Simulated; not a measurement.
Here is the system:

hypothetical PtSe₂ (2H-MoS2 type, space group P6_3/mmc)

```yaml
crystal:
  lattice:
    - [3.50475, 0.00000, 0.00000]
    - [-1.75238, 3.03520, 0.00000]
    - [0.00000, 0.00000, 10.73911]
  atoms:
    - { symbol: Pt, position: [0.33333, 0.66667, 0.75000] }
    - { symbol: Pt, position: [0.66667, 0.33333, 0.25000] }
    - { symbol: Se, position: [0.33333, 0.66667, 0.10764] }
    - { symbol: Se, position: [0.66667, 0.33333, 0.60764] }
    - { symbol: Se, position: [0.66667, 0.33333, 0.89236] }
    - { symbol: Se, position: [0.33333, 0.66667, 0.39236] }
```

Scan: atom 3 (Se, nearest neighbour Pt at 2.536 Å; its periodic images, 3.5 Å or more away, move with it) is displaced towards the nearest neighbour, direction (-0.691, -0.399, 0.603) in Cartesian axes, by s. The other atoms stay.

All values below come from PBEsol-D3(BJ) (plane waves to 420 eV, PAW, scalar-relativistic). k mesh 12×12×4 (Γ-centred), Fermi-Dirac smearing 0.05 eV. Energies are smeared free energies. With partly filled bands, energies and forces of such displacements shift with the k mesh and the smearing. PtSe2 is run without spin polarisation. PtSe2 was placed on the 2H-MoS2 prototype; in this space group it isn't among the measured cells at hand, so it is a hypothetical phase, unless it forms under other conditions; the measured ambient cells at hand have space group No. 164. PtSe2 was relaxed with its symmetry unable to fall. Spin-orbit coupling is left out, though Pt is heavy. ΔE is measured from the undisplaced structure.

The scan covers s from -0.250 to 0.250 Å in 11 points.

### Question
Is this a single well or a double well?

### Answer
A single well with its minimum at or next to zero displacement.

### Question
Is the energy the same for displacements of ±0.250 Å, and if not, which side lies higher?

### Answer
Not even: the positive side lies higher at ±0.250 Å. With its periodic images moving along, the atom's site symmetry in this cell is 3m..

### Question
What force acts on the atom along the line at s = -0.250 Å?

### Answer
0.541 eV/Å.

### Question
What is the energy change at s = 0.250 Å?

### Answer
223 meV/cell.

### Question
What is the force constant k = d²E/ds² of this move at s = 0?

### Answer
4.16 eV/Å².

(A displaced cell: forces are minus the slopes of the energy, force constants its curvatures, and phonons follow from these.)
